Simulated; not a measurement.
Sn:
```xyz
1
Lattice="3.1588 0.0000 0.0000 -1.5794 2.7356 0.0000 0.0000 0.0000 26.0000" Properties=species:S:1:pos:R:3 pbc="T T F"
Sn     0.0000     0.0000    13.0000
```
Free-standing layer in the xy plane with vacuum along z and no interaction between images.

Relaxed with PBE.

### Question
All from the unnamed program at the PBE level (PAW), unless another level is named. Give the electronic character.

### Answer
metallic.

### Question
Next, the work function?

### Answer
4.27 eV.

### Question
Give the gap with spin–orbit coupling.

### Answer
none.

Space group P6/mmm (flat triangular-type). The layer was typed in or built on a layer type; whether it exists free-standing was not checked. It is flat by the symmetry kept. Symmetry was held in the PBE relaxation; its stability against distortions is not shown here. Scalar-relativistic: spin–orbit coupling is off unless named, which matters more the heavier the elements.

Potentials: the later of the program's two PAW sets.
